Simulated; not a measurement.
RbF:
```
CELL_PARAMETERS angstrom
      0.00000     2.87168     2.87168
      2.87168     0.00000     2.87168
      2.87168     2.87168     0.00000
ATOMIC_POSITIONS crystal
  Rb 0.00000 0.00000 0.00000
  F  0.50000 0.50000 0.50000
```

Relaxed with PBE.

Task: Map the electron localisation function on the plane through (0.000, 0.000, 0.000) spanned by u = [1, 0, 0] and v = [0, 1, -1] in lattice vectors, from the unnamed program at the PBE level (PAW).

Result: x is the fraction of u, y of v (the angle between them is 90°; rows are the nearest grid lines); atoms in the plane: Rb at (0.00, 0.00), F at (0.50, 0.50).
```
y \ x  0.000  0.100  0.200  0.250  0.350  0.450  0.550  0.650  0.750  0.800  0.900   1.00
-----  -----  -----  -----  -----  -----  -----  -----  -----  -----  -----  -----  -----
1.00   0.009  0.550  0.879  0.838  0.273  0.010  0.010  0.273  0.838  0.879  0.550  0.009
0.900  0.550  0.803  0.864  0.756  0.092  0.017  0.017  0.092  0.756  0.864  0.803  0.550
0.850  0.829  0.870  0.806  0.546  0.038  0.052  0.052  0.038  0.546  0.806  0.870  0.829
0.750  0.838  0.755  0.210  0.052  0.130  0.506  0.506  0.130  0.052  0.210  0.755  0.838
0.700  0.653  0.408  0.049  0.043  0.422  0.719  0.719  0.422  0.043  0.049  0.408  0.653
0.600  0.048  0.024  0.091  0.344  0.779  0.792  0.792  0.779  0.344  0.091  0.024  0.048
0.550  0.010  0.017  0.216  0.506  0.809  0.668  0.668  0.809  0.506  0.216  0.017  0.010
0.450  0.010  0.017  0.216  0.506  0.809  0.668  0.668  0.809  0.506  0.216  0.017  0.010
0.400  0.048  0.024  0.091  0.344  0.779  0.792  0.792  0.779  0.344  0.091  0.024  0.048
0.300  0.653  0.408  0.049  0.043  0.422  0.719  0.719  0.422  0.043  0.049  0.408  0.653
0.250  0.838  0.755  0.210  0.052  0.130  0.506  0.506  0.130  0.052  0.210  0.755  0.838
0.150  0.829  0.870  0.806  0.546  0.038  0.052  0.052  0.038  0.546  0.806  0.870  0.829
0.100  0.550  0.803  0.864  0.756  0.092  0.017  0.017  0.092  0.756  0.864  0.803  0.550
0.000  0.009  0.550  0.879  0.838  0.273  0.010  0.010  0.273  0.838  0.879  0.550  0.009
```

The density is the valence pseudo-density with augmentation charge, so density and ELF within about 1 Å of a nucleus are not all-electron values.

Space group Fm-3m (rock salt). Symmetry was held in the PBE relaxation; phonons on a q-mesh show no instability.

Potentials: the later of the program's two PAW sets.
